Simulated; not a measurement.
**Formation energy of RaGe3 (TiAl3-type structure)**

Level of theory: DFT, PBE, scalar-relativistic, no spin polarisation; plane waves to 600 eV with PAW datasets, Γ-centred 10×10×10 mesh, 0.05 eV Gaussian smearing. The datasets are the program's generated set soft_2.

The start was a prototype's sites filled with these elements, not a measured cell.

It takes space group I4/mmm (No. 139, tetragonal). Conventional cell: a = 4.831 Å, b = 4.831 Å, c = 9.242 Å, α = 90.00°, β = 90.00°, γ = 90.00°. Ra (site symmetry 4/mmm) is surrounded by 12 Ge at 3.34 to 3.42 Å. Around Ge (site symmetry 4/mmm) lie 8 Ge at 3.34 Å and 4 Ra at 3.42 Å. Around Ge (site symmetry -4m2) lie 4 Ra at 3.34 Å and 8 Ge at 3.34 to 3.42 Å. (Shells end 15 % past the nearest neighbour.)

The elements were computed in their standard states with the same datasets, cutoff and functional (metals past bismuth relaxed, though not below 94.5 % of their measured volumes, the rest of the way estimated from pressure and bulk modulus). Absolute energies hang on the potentials; compare differences alone.

Energy of the relaxed cell (4 atoms, smearing extrapolated to zero): -28242.520 eV. Elements, in eV/atom: Ra -15358.192, Ge -4294.985.

Question: What is the formation energy?

Answer: [-28242.520 − (1 × -15358.192 + 3 × -4294.985)] / 4 = 0.16 eV/atom, or 15 kJ per mole of atoms.

The value is for 0 K, without zero-point energy. A positive value means that this structure is unstable even against the elements at this level.

Scalar-relativistic only: spin–orbit splittings of the heavy atoms' levels are missing. A displaced or strained copy of the relaxed cell lay 1.1 meV/atom lower, so the structure isn't a true minimum at this level, unless the mesh, which matters in a metal, makes it so.

Wall time of the runs with 4 atoms in the input, where recorded: PBE fixed-volume relaxation (7 runs), 43 to 59 s each; PBE single point (2 runs), 41 s to 1.7 min each. They ran on 2 threads of Arm Neoverse V1. Launch command: `dft run input.yaml --threads 2 --pin off --max-ram 3072MiB --backend cpu --events-out ev --progress --plain --runs-dir out`. The times give a sense of scale, and aren't a controlled comparison. The hosts were shared with other jobs. The program was a development build.
